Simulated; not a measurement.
Input file of a DFT run on AcNiGe with the program:

```yaml
crystal:
  lattice:
    - [4.1149368624, 0.0, 0.0]
    - [-2.0574684312, 3.5636398578, 0.0]
    - [0.0, 0.0, 4.4807081891]
  atoms:
    - { symbol: Ac, position: [0.0, 0.0, 0.0] }
    - { symbol: Ni, position: [0.6666666667, 0.3333333333, 0.5], spin: 0.05 }
    - { symbol: Ge, position: [0.3333333333, 0.6666666667, 0.5] }
basis:
  ecutwfc: 600
  ecutrho_ratio: 5
kpoints:
  mp_grid: { grid: [6, 6, 4] }
hamiltonian:
  xc: lda
scf:
  occupations: { method: gaussian, width: 0.05 }
output:
  forces: true
  stress: true
  eigenvalues: true
  populations: true
magnetization:
  spin_polarized: true
relax:
  f_tol: 0.04
  max_steps: 40
  cell: { stress_tol: 0.4, fix: [volume] }
```

The structure was built from a prototype; whether the compound forms in it isn't claimed.

Output, machine lines left out:

```
Pseudopotentials: kind: paw
Pseudopotential: Ac, paw, valence charge 21, recommended cutoff 590 eV (normal), Ac.paw
Pseudopotential: Ni, paw, valence charge 18, recommended cutoff 420 eV (normal), Ni.paw
Pseudopotential: Ge, paw, valence charge 14, recommended cutoff 420 eV (normal), Ge.paw
Crystal: 3 atoms, lattice volume = 65.706 Å³
Basis set: ecut = 600 eV, 2183 PW (Γ)
Bands: 32, of which v1, the nominal top of the filled ones, is band 27 counted from 1 (26 counted from 0)
Symmetry: 12 space group operations
Space group: P-6m2 (ITA 187), of the structure as read, at distance tolerance 4.0e-5 Å
Magnetic group: BNS 187.209 (UNI 1439), of the structure as read, at distance tolerance 4.0e-5 Å
k-points: 21 of 144 (time reversal used)
Initial density: superposition of atomic densities (chi_scale 0.1, normalization cell, long waves kept (reshape's long-wave potential 0.00 eV rms))
Starting moments: Σ|m| = 0.05 μB on 1 of 3 sites
Initial wavefunctions: pseudopotential atomic-orbital guess
Functional: x = slater, c = lda
```

```
SCF iter   1: F=—  HF=-25668.543580 eV  |F-HF|=—  |Δ(HF+E_count)|=         —  Δρ=7.21e-2 (↑7.21e-2 ↓7.18e-2)  dr2=9.65e0  dr2_m=2.15e-5  M=0.046 μB ∫|m|=0.053 μB  β_m=0.30  ethr=3.10e-3  ⟨swp⟩=11.0  Hψ=7091  notcnv=0
Mixer restart at iter 1: flushing history
SCF iter   2: F=—  HF=-25665.173913 eV  |F-HF|=—  |Δ(HF+E_count)|=    3.37e0  Δρ=3.24e-2 (↑3.24e-2 ↓3.24e-2)  dr2=2.00e0  dr2_m=1.03e-4  M=0.063 μB ∫|m|=0.064 μB  β_m=0.26  ethr=3.10e-3  ⟨swp⟩=3.8  Hψ=3464  notcnv=0  defer=37
SCF iter   3: F=—  HF=-25665.922207 eV  |F-HF|=—  |Δ(HF+E_count)|=   7.48e-1  Δρ=1.13e-2 (↑1.13e-2 ↓1.12e-2)  dr2=3.33e-1  dr2_m=4.18e-5  M=0.070 μB ∫|m|=0.070 μB  β_m=0.61  ethr=3.10e-3  ⟨swp⟩=2.5  Hψ=2205  notcnv=0  defer=54
SCF iter   4: F=—  HF=-25667.020769 eV  |F-HF|=—  |Δ(HF+E_count)|=    1.10e0  Δρ=2.08e-2 (↑2.03e-2 ↓2.08e-2)  dr2=1.03e0  dr2_m=6.74e-5  M=0.081 μB ∫|m|=0.082 μB  β_m=0.42  ethr=6.29e-4  ⟨swp⟩=3.0  Hψ=2513  notcnv=0  defer=55  recentre
SCF iter   5: F=—  HF=-25667.046903 eV  |F-HF|=—  |Δ(HF+E_count)|=   2.61e-2  Δρ=4.80e-3 (↑4.78e-3 ↓4.80e-3)  dr2=5.48e-2  dr2_m=1.02e-5  M=0.070 μB ∫|m|=0.072 μB  β_m=0.55  ethr=6.29e-4  ⟨swp⟩=3.0  Hψ=2117  notcnv=0  defer=55
SCF iter   6: F=—  HF=-25667.252377 eV  |F-HF|=—  |Δ(HF+E_count)|=         —  Δρ=3.05e-3 (↑3.05e-3 ↓1.68e-3)  dr2=8.76e-3  dr2_m=8.71e-4  M=0.039 μB ∫|m|=0.042 μB  β_m=0.55  ethr=1.03e-4  ⟨swp⟩=3.2  Hψ=2768  notcnv=0  defer=52
Mixer restart at iter 6: flushing history
SCF iter   7: F=—  HF=-25667.252153 eV  |F-HF|=—  |Δ(HF+E_count)|=   2.25e-4  Δρ=1.27e-3 (↑1.27e-3 ↓1.25e-3)  dr2=3.71e-3  dr2_m=4.95e-4  M=0.028 μB ∫|m|=0.030 μB  β_m=0.78  ethr=1.65e-5  ⟨swp⟩=2.0  Hψ=1932  notcnv=0  defer=52
SCF iter   8: F=—  HF=-25667.253381 eV  |F-HF|=—  |Δ(HF+E_count)|=   1.23e-3  Δρ=3.54e-3 (↑3.54e-3 ↓2.70e-3)  dr2=1.52e-2  dr2_m=1.21e-4  M=0.015 μB ∫|m|=0.017 μB  β_m=0.24  ethr=6.99e-6  ⟨swp⟩=2.0  Hψ=2629  notcnv=0  defer=52  recentre
...
SCF 1 converged in 17 iterations: F = -25667.251768 eV  dr2 = 6.84e-11
SCF 2 converged in 7 iterations: F = -25667.252878 eV  dr2 = 8.76e-8
...
SCF iter   2: F=—  HF=-25667.252878 eV  |F-HF|=—  |Δ(HF+E_count)|=   1.60e-6  Δρ=5.49e-6 (↑5.49e-6 ↓5.49e-6)  dr2=7.98e-9  dr2_m=2.03e-13  M= 0.000 μB ∫|m|=0.000 μB  β_m=0.60  ethr=4.17e-11  ⟨swp⟩=2.7  Hψ=2893  notcnv=0
SCF iter   3: F=—  HF=-25667.252878 eV  |F-HF|=—  |Δ(HF+E_count)|=   4.96e-8  Δρ=2.55e-6 (↑2.55e-6 ↓2.54e-6)  dr2=3.66e-9  dr2_m=8.02e-14  M= 0.000 μB ∫|m|=0.000 μB  β_m=0.56  ethr=1.50e-11  ⟨swp⟩=2.0  Hψ=2196  notcnv=0
SCF iter   4: F=-25667.252878 eV  HF=-25667.252878 eV  |F-HF|=1.02e-9  |Δ(HF+E_count)|=   6.29e-9  Δρ=7.81e-7 (↑7.74e-7 ↓7.81e-7)  dr2=1.45e-9  dr2_m=1.65e-14  M= 0.000 μB ∫|m|=0.000 μB  ethr=3.62e-12  ⟨swp⟩=5.0  Hψ=6691  notcnv=0
SCF 3 converged in 4 iterations: F = -25667.252878 eV  dr2 = 1.45e-9
```

```
SCF converged after 4 iterations
Magnetization:  0.0000 μB (26.5000 up, 26.5000 down)
Absolute magnetization: 0.0000 μB (∫|ρ↑−ρ↓|, with the PAW one-centre terms)
Per-site moments (μB) at R_I (Å): [(0.00000, 1.34569), (0.00000, 0.98237), (0.00000, 0.98237)]
Free energy (F): -25667.252878 eV
E sigma→0 (E₀):  -25667.250293 eV
Entropy (-TS):   -0.005171 eV (-1.724 meV/atom)
Fermi energy:    14.242988 eV
--- Forces (eV/Å), atoms counted from 1 ---
  atom   1  Ac     0.00000000     0.00000000     0.00000000
  atom   2  Ni     0.00000000     0.00000000     0.00000000
  atom   3  Ge     0.00000000     0.00000000     0.00000000
--- Stress (GPa, compression-positive) ---
       -1.605324       0.000000       0.000000
        0.000000      -1.605324       0.000000
        0.000000       0.000000      -1.830560
  P = ⅓ Tr σ = -1.6804 GPa (-16.804 kbar)
--- Relaxed structure (2 steps of the walk, 2 accepted, 1 SCFs on fresh bases) ---
  F+E_penalty+E_count = -25667.25287834 eV   max|allowed force component| = 2.575e-16 eV/Å   (the final SCF, on the basis selected at the relaxed cell)
  cell:  # Å, volume = 65.7058 Å³
    - [4.12490, 0.0, 0.00000]
    - [-2.06245, 3.57227, 0.00000]
    - [0.00000, 0.00000, 4.45909]
  atoms:
    - { symbol: Ac, position: [0.00000, 0.00000, 0.00000] }
    - { symbol: Ni, position: [0.66667, 0.33333, 0.5] }
    - { symbol: Ge, position: [0.33333, 0.66667, 0.5] }
--- Löwdin populations: 3 sites ---
  site symbol       q [e]    m [muB]
     0     Ac     21.1579     0.0000
     1     Ni     17.4809     0.0000
     2     Ge     14.2258     0.0000
```

In short (LDA): energy lowered by 0.4 meV/atom, pressure -1.7 GPa, gap on the mesh zero (metallic), no spin moment left.

Total energies depend on the potentials used, so only differences within one code and one set of settings carry meaning.

No spin–orbit coupling, a notable omission for heavy elements. The starting moments died out; a magnetic state reached from other starts isn't excluded. The k-mesh is coarse, so small energy differences aren't converged.

Time and hardware: the LDA fixed-volume relaxation behind this (3 atoms in its input) took 40 s (wall time) on 4 threads (processor not recorded). The program was a development build.
